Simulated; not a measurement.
### Question
Each is relaxed and computed with r²SCAN in a plane-wave PAW code. Which is the only metal?
(A) K2PdC2, P-3m1 (K on 2d, Pd on 1a, C on 2c)
(B) Ho2CF2, P-3m1 (Ho on 2d, C on 1a, F on 2d)
(C) Cr2C, P-3m1 (Cr on 2d, C on 1b)
(D) Y2CI2, P-3m1 (Y on 2d, C on 1a, I on 2d)

### Answer
C, Cr2C, P-3m1 (Cr on 2d, C on 1b). Cr2C: metal; Ho2CF2: gap 1.27 eV (indirect); K2PdC2: gap 1.58 eV; Y2CI2: gap 0.85 eV (indirect). Caveat: open 4f shells can settle in a state that is not the lowest. Spin orders computed, not proven ground states: Ho2CF2, P-3m1 (Ho on 2d, C on 1a, F on 2d) ferromagnetic. Standing as an ambient phase not checked: Cr2C, P-3m1 (Cr on 2d, C on 1b); Ho2CF2, P-3m1 (Ho on 2d, C on 1a, F on 2d); K2PdC2, P-3m1 (K on 2d, Pd on 1a, C on 2c); Y2CI2, P-3m1 (Y on 2d, C on 1a, I on 2d). Weakly bound layers, chains or molecules computed without a dispersion correction, so cells and soft constants are ill determined: Y2CI2, P-3m1 (Y on 2d, C on 1a, I on 2d). All cells were relaxed under the symmetry of their starts (and spin orders); stability against distortions was not tested throughout. Rows with no word on spin ran without spin polarisation. No Hubbard U is applied. Scalar-relativistic: spin–orbit coupling is off unless named, which matters more the heavier the elements.

Potentials: the later of the program's two PAW sets.
